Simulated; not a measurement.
## Is this Y3SbS3 stable against decomposition?

All numbers below come from an electronic-structure code, DFT PBE, scalar-relativistic, plane waves, PAW. Settings: cutoff 420 eV, Γ-centred meshes spaced at most about 0.3 Å⁻¹, and about 0.25 Å⁻¹ or finer for metals (2π included), Gaussian smearing. No spin polarisation.

Energies over the elements count from the elements' standard structures at the same level, with no fitted energy shifts.

Temperature and zero-point effects are left out. Spin–orbit coupling, which can matter for Sb, is left out. The reference form of S is held partly by dispersion forces, which this level lacks.

The competitors are the elements and 7 reference phases of this chemical system (from databases or known types: Sb2S3, Y2S3, Y4Sb3, Y5S7, Y5Sb3, YS, YSb), relaxed at the same level; other known phases may be missing.

The candidate was reached from: Ca3PCl3 type (Pm-3m).

```cif
data_structure
_symmetry_space_group_name_H-M 'P 1'
_symmetry_Int_Tables_number 1
_cell_length_a 5.7482
_cell_length_b 5.7482
_cell_length_c 5.7482
_cell_angle_alpha 90.000
_cell_angle_beta 90.000
_cell_angle_gamma 90.000
_cell_volume 189.93
loop_
_atom_site_label
_atom_site_type_symbol
_atom_site_fract_x
_atom_site_fract_y
_atom_site_fract_z
_atom_site_occupancy
Y1 Y 0.00000 0.50000 0.00000 1
Y2 Y 0.00000 0.00000 0.50000 1
Y3 Y 0.50000 0.00000 0.00000 1
Sb1 Sb 0.00000 0.00000 0.00000 1
S1 S 0.50000 0.50000 0.00000 1
S2 S 0.00000 0.50000 0.50000 1
S3 S 0.50000 0.00000 0.50000 1
```

**Question.** Into what would it decompose?

**Answer.** Its formation energy is -1.566 eV/atom. The lowest competing mixture at this composition is this:

```
phase      space group             source  share of atoms  ΔE_f (eV/atom)
 Y2S3  P2_1/m (No. 11)  Materials Project          0.7143          -2.113
  YSb  Fm-3m (No. 225)                COD          0.2857          -1.182
```

The mixture lies at -1.847 eV/atom, and the candidate lies 0.28 eV/atom above it. The candidate matches no cell in the subsets of the Crystallography Open Database and the Materials Project at hand. A phase this far over the hull is unlikely to be made.
